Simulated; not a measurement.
Starting cell, SrTiO3 (cubic perovskite):

```
SrTiO3
1.0
    7.87283     0.00000     0.00000
    3.93641     3.93641     0.00000
    3.93641     0.00000     3.93641
Sr Ti O
2 2 6
Direct
  0.00000   0.00000   0.00000
  0.50000   0.00000   0.00000
  0.75000   0.50000   0.50000
  0.25000   0.50000   0.50000
  0.50000   0.50000   0.50000
  0.00000   0.50000   0.50000
  0.00000   0.50000   0.00000
  0.50000   0.50000   0.00000
  0.00000   0.00000   0.50000
  0.50000   0.00000   0.50000
```

The atoms are displaced by Q × the pattern below (from a DFPT mode at R = (0.5, 0.5, 0.5), largest move 1; Q in Å), at fixed cell. It is one choice among 3 degenerate patterns. (q is in reciprocal vectors of the primitive cell; the cell shown is doubled to hold the pattern.)

```csv
atom,x,y,z
O7,0.000,-1.000,0.000
O8,0.000,1.000,0.000
O9,0.000,0.000,1.000
O10,0.000,0.000,-1.000
```

Atoms not listed stay in place.

Computed with PBE (plane waves to 420 eV, PAW, scalar-relativistic). k mesh 8×8×8 (Γ-centred), Fermi-Dirac smearing 0.05 eV. E stands for the smeared free energy. Compression counts positive. SrTiO3 is run without spin polarisation. SrTiO3 was relaxed with its symmetry unable to fall. The zero of ΔE is the undisplaced structure.

```csv
Q (Å),−dE/dQ from forces (eV/Å),ΔE (meV/cell),P (GPa)
-0.275,0.612,…,-0.60
-0.229,0.282,0.7,-0.45
-0.183,…,-6.9,-0.30
-0.138,-0.042,-7.2,-0.17
-0.092,-0.074,-4.3,-0.08
-0.046,-0.052,-1.2,-0.01
0.000,0.000,0.0,0.01
0.046,0.052,-1.2,-0.01
0.092,0.074,-4.3,-0.08
0.138,0.042,-7.2,-0.17
0.183,…,-6.9,-0.30
0.229,-0.282,0.7,-0.45
0.275,-0.612,…,-0.60
```

### Question
Some entries are withheld; supply them.

### Answer

- -0.275, ΔE (meV/cell): 20.7
- -0.183, −dE/dQ from forces (eV/Å): 0.070
- 0.183, −dE/dQ from forces (eV/Å): -0.070
- 0.275, ΔE (meV/cell): 20.7

(A displaced cell: forces are minus the slopes of the energy, force constants its curvatures, and phonons follow from these.)
